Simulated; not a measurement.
RaRh (CsCl-type structure)

Method: PBE, scalar-relativistic; no spin polarisation; PAW, 600 eV, Γ-centred 8×8×8 mesh, 0.05 eV Gaussian smearing; PAW files: the program's generated set soft_2.

```
CELL_PARAMETERS angstrom
3.99284 0.00000 0.00000
0.00000 3.99284 0.00000
0.00000 0.00000 3.99284
ATOMIC_POSITIONS crystal
Ra 0.00000 0.00000 0.00000
Rh 0.50000 0.50000 0.50000
```

The cell came from substitution into a structure type; no database entry of this phase was matched, which doesn't show that none exists.

At this volume the pressure is -3.4 GPa, so the search was stopped short, and this level's equilibrium lies at a smaller volume.

```json
{"Space group": "Pm-3m (No. 221)", "Volume": "31.83 Å³/atom", "Bader charges": "Ra 1.05; Rh -1.05 e"}
```

Q: What does PBE give for the band gap?

A: zero (metallic).

With 37 valence electrons in the calculation's cell and no magnetic order, the bands, two electrons each, can't all be full or empty: band theory demands a metal. (Only strong correlation, outside this picture, could make a Mott insulator of it.)

These numbers lack spin–orbit coupling.

The PBE single point behind this (2 atoms in its input) took 25 s of wall time on 2 threads (processor not recorded). The program was a development build.
